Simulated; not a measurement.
TiRh:
```cif
data_RhTi
_chemical_formula_sum 'Rh1 Ti1'
_space_group_name_H-M_alt 'P 1'
_space_group_IT_number 1
_cell_length_a 2.96555
_cell_length_b 2.96555
_cell_length_c 3.40736
_cell_angle_alpha 90.000
_cell_angle_beta 90.000
_cell_angle_gamma 90.000
loop_
_space_group_symop_operation_xyz
  'x, y, z'
loop_
_atom_site_label
_atom_site_type_symbol
_atom_site_fract_x
_atom_site_fract_y
_atom_site_fract_z
_atom_site_occupancy
Rh1 Rh 0.00000 0.00000 0.00000 1
Ti1 Ti 0.50000 0.50000 0.50000 1
```

Relaxed with PBE.

Question: Which orbitals make up the states near the Fermi level in PBE in a plane-wave PAW code?

Answer: Within 0.5 eV of the Fermi level: Ti 3d 67 %, Rh 4d 25 %. Projections are on Löwdin-orthogonalised atomic valence shells; empty p or d shells of many metals are not among them.

Question: Tabulate the density of states.

Answer: States/eV per cell of 2 atoms, in 0.25 eV bins, energy from the Fermi level.

```csv
E (eV),total,Rh 4d,Ti 3d,Ti 4s
-7.50,0.00,0.00,0.00,0.00
-7.25,0.04,0.00,0.00,0.02
-7.00,0.09,0.00,0.00,0.05
-6.75,0.12,0.00,0.00,0.07
-6.50,0.16,0.00,0.00,0.08
-6.25,0.19,0.00,0.00,0.10
-6.00,0.23,0.01,0.00,0.11
-5.75,0.28,0.02,0.01,0.13
-5.50,0.36,0.04,0.01,0.14
-5.25,0.55,0.14,0.04,0.17
-5.00,1.56,0.76,0.22,0.27
-4.75,2.62,1.49,0.47,0.29
-4.50,3.35,2.17,0.57,0.29
-4.25,3.47,2.47,0.60,0.22
-4.00,3.49,2.49,0.68,0.16
-3.75,3.52,2.70,0.63,0.04
-3.50,3.08,2.39,0.50,0.05
-3.25,3.06,2.41,0.50,0.03
-3.00,3.29,2.58,0.56,0.03
-2.75,3.60,2.81,0.57,0.05
-2.50,3.41,2.61,0.56,0.05
-2.25,3.42,2.59,0.53,0.10
-2.00,2.37,1.62,0.44,0.13
-1.75,1.93,1.21,0.43,0.13
-1.50,1.35,0.67,0.43,0.12
-1.25,0.85,0.25,0.37,0.10
-1.00,0.96,0.34,0.40,0.09
-0.75,1.01,0.35,0.44,0.07
-0.50,1.06,0.30,0.56,0.07
-0.25,1.37,0.34,0.83,0.07
0.00,2.68,0.63,1.82,0.08
0.25,3.15,0.77,2.22,0.05
0.50,3.25,0.82,2.24,0.04
0.75,3.33,0.71,2.40,0.04
1.00,3.03,0.58,2.20,0.03
1.25,4.12,0.72,3.12,0.03
1.50,2.61,0.38,1.96,0.02
1.75,2.26,0.25,1.85,0.03
2.00,2.53,0.28,2.10,0.04
2.25,3.11,0.42,2.53,0.05
2.50,3.57,0.51,2.89,0.06
2.75,1.38,0.18,1.02,0.07
3.00,0.61,0.08,0.33,0.07
3.25,0.55,0.06,0.26,0.07
3.50,0.56,0.06,0.24,0.08
3.75,0.77,0.05,0.33,0.16
4.00,0.81,0.05,0.31,0.18
4.25,0.71,0.04,0.22,0.15
4.50,0.66,0.04,0.18,0.13
4.75,0.62,0.03,0.14,0.11
```

Space group P4/mmm (L1₀ or tetragonal B2). The workflow started from an entry of the Crystallography Open Database (COD). Its standing as an ambient phase is unchecked. The cell was relaxed with PBE under the symmetry of its start; its stability against distortions is not shown here. The run is not spin-polarised. Scalar-relativistic: spin–orbit coupling is off unless named, which matters more the heavier the elements.

Potentials: the later of the program's two PAW sets.
